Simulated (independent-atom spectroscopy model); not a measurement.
Ti₂Ag: microprobe k-ratios

Material: Ti₂Ag, density 6.595 g/cm³ (from a DFT-relaxed cell). k-ratios are calculated against notional pure-element standards by Monte Carlo with 8000 tracks; absorption is included, secondary fluorescence is not, and H to Be give no line.

Beam 10 keV at normal incidence, take-off angle 40°.

```
 line  mass share (%)  k-ratio  k / mass fraction  escaping fraction  mean depth (nm)
Ti Kα            47.0    0.488               1.04               0.95               99
Ag Lα            53.0    0.497               0.94               0.95              120
```

Run: 0.43 s of CPU time on 1 thread of Intel(R) Xeon(R) Processor @ 2.60GHz (shared host), peak memory 0.87 GiB. The time includes the standards where they had not yet been cached.
